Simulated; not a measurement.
Input:

SiO2:
Space group P4₂/mnm (No. 136); a = b = 4.236 Å, c = 2.690 Å, α = β = γ = 90.00°

| atom | site | symmetry | x | y | z |
|---|---|---|---|---|---|
| Si | 2a | m.mm | 0.0000 | 0.0000 | 0.0000 |
| O | 4f | m.2m | 0.3070 | 0.3070 | 0.0000 |

This is the PBE-relaxed structure.

### Question
All from PBE (plane waves, PAW), unless another level is named. Estimate the electronic dielectric constant ε∞ (DFPT).

### Answer
3.43 (xx = yy), 3.60 (zz).

### Question
What about the static dielectric constant ε0 (ions relaxed, cell fixed)?

### Answer
13.1 (xx = yy), 9.41 (zz).

### Question
And the Bader charges?

### Answer
Si +3.27, O -1.63 e.

### Question
Predict the Born charges (a third of the trace).

### Answer
Si +3.93, O -1.96 e.

Space group P4_2/mnm (rutile). This is a known high-pressure phase of the composition, computed here at zero pressure and temperature. Symmetry was held in the PBE relaxation; phonons on a q-mesh show no instability.

Potentials: the later of the program's two PAW sets.
